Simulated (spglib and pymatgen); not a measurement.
```
CaSe
1.0
    0.00000     2.97024     2.97024
    2.97024     0.00000     2.97024
    2.97024     2.97024     0.00000
Ca Se
1 1
Direct
  0.00000   0.00000   0.00000
  0.50000   0.50000   0.50000
```

Problem. Compute the reciprocal basis b1, b2, b3 (a_i·b_j = 2π δ_ij).

Solution. rows in 1/Å:
```
-1.0577   1.0577   1.0577
 1.0577  -1.0577   1.0577
 1.0577   1.0577  -1.0577
```

Zone volume 4.733 Å⁻³.

Problem. Reduce the Γ-centred 7×7×7 Monkhorst–Pack mesh by symmetry and time reversal: how many points are left?

Solution. 20 of 343.

Coordinates from mp-1415 of the Materials Project (computed, not measured). Analysis: spglib and pymatgen, 0.01 Å.
